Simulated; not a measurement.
**Trial structures of BrF3**

BrF3 was placed in 7 structures, taken from a database of computed structures, borrowed from other compounds or built from prototypes, and relaxed with PBEsol and then r2SCAN+rVV10 in a PAW code, symmetry kept. Energies are static, from a final single point; gaps are the least over its mesh and special points. Computed values for non-magnetic cells; some structures come from databases, others from prototypes and may be hypothetical.

```tsv
start	ends in	volume (Å³/atom)	energy, r2SCAN+rVV10 (meV/atom)	gap, r2SCAN+rVV10 (eV)	shaken (PBEsol)
TiS3 type (No. 11)	P2_1/m	13.32	679	metal	falls 618 meV
TiPt3 type (No. 194)	P6_3/mmc	14.91	724	metal	not tested
ReO3 type (No. 167)	Pm-3m	18.82	461	metal	not tested
AlCl3 type (No. 12)	C2/m	21.05	73	3.16	returns (16 atoms)
database cell Cmc2_1 (8 atoms)	Cmc2_1	14.93	0	2.75	falls 12 meV
BCl3 type (No. 176)	P6_3/m	16.22	202	2.48	falls 140 meV
CaP3 type (No. 2)	P-1	15.58	37	2.63	returns (16 atoms)
```
Energies count from the lowest cell; the last column tells what a randomly displaced small cell does when relaxed without symmetry, which tests only the distortions that fit it.

Of the symmetric cells the lowest is the one started from database cell Cmc2_1 (8 atoms), which ends in Cmc2_1 (No. 36), 37 meV an atom below the next (CaP3 type (No. 2)). Other structures, not tried here, could lie lower.

The falls are PBEsol's, in meV an atom on the shaken cell's own mesh; a cell that falls isn't a minimum, and its place in the table may change once it distorts.

The cells in order of energy (the first three):
- database cell Cmc2_1 (8 atoms): Cmc2_1, 14.93 Å³ an atom. Br has 3 F at 1.76–2.01 Å; F has 1 Br at 2.01 Å; F has 1 Br at 1.76 Å; F has 1 Br at 1.80 Å.
- CaP3 type (No. 2): P-1, 15.58 Å³ an atom. Br is surrounded by 3 F at 1.77–2.04 Å; F is surrounded by 1 Br at 1.77 Å; F is surrounded by 1 Br at 1.80 Å; F is surrounded by 1 Br at 2.04 Å.
- AlCl3 type (No. 12): C2/m, 21.05 Å³ an atom. Around Br lie 4 F at 1.78–2.12 Å; around F lie 2 Br at 2.12 Å; around F lie 1 Br at 1.78 Å.

The lowest symmetric cell:
```
Br F
1.0
     2.58591   -3.66266    0.00000
     2.58591    3.66266    0.00000
     0.00000    0.00000    6.30651
Br F
2 6
Direct
  0.15838 0.84162 0.74230
  0.84162 0.15838 0.24230
  0.91944 0.08056 0.89887
  0.08056 0.91944 0.39887
  0.74296 0.25704 0.49694
  0.25704 0.74296 0.99694
  0.61542 0.38458 0.13189
  0.38458 0.61542 0.63189
```

Spin-orbit coupling is left out.

Wall time of the runs: r2SCAN+rVV10 single point (7 runs, 8 atoms), 14 to 39 s each on 2 threads; r2SCAN+rVV10 relaxation (7 runs, 8 atoms), 40 s to 11 min each on 2 threads; PBEsol relaxation (12 runs, 8 to 16 atoms), 28 s to 14 min each on 2 threads, plus one NVIDIA H100 GPU for 5 of the runs. They ran on 2 threads of AMD EPYC 7R13 (Zen 3), plus one NVIDIA H100 GPU for 5 of the runs. This isn't a like-for-like benchmark. The hosts were shared with other jobs. The program was a development build.
